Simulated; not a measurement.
Zn$_{3}$N$_{2}$, in the lowest of the structures calculated here: Ia-3 (No. 206), cI80, anti-bixbyite type; a = b = c = 9.688 Å, α = β = γ = 90.00°; N 8b (0.250, 0.250, 0.250); N 24d (0.000, 0.250, 0.480); Zn 48e (0.101, 0.350, 0.127). These are PBEsol (plane waves to 420 eV, PAW, scalar-relativistic) values and carry that method's errors. Element references, the lowest calculated here: Zn (P6₃/mmc), N (Pa-3); gases are represented by their molecular solids.

### Question
Predict the formation energy of this Ia-3 form of Zn3N2 from the elements from PBEsol.

### Answer
0.04 eV/atom.

The positive sign means that PBEsol puts this form above the elements. No anion corrections, zero temperature, no zero-point energy; an uncalculated phase could lie lower. Values are rounded to 0.01 eV/atom. The compounds carry no spin polarisation.
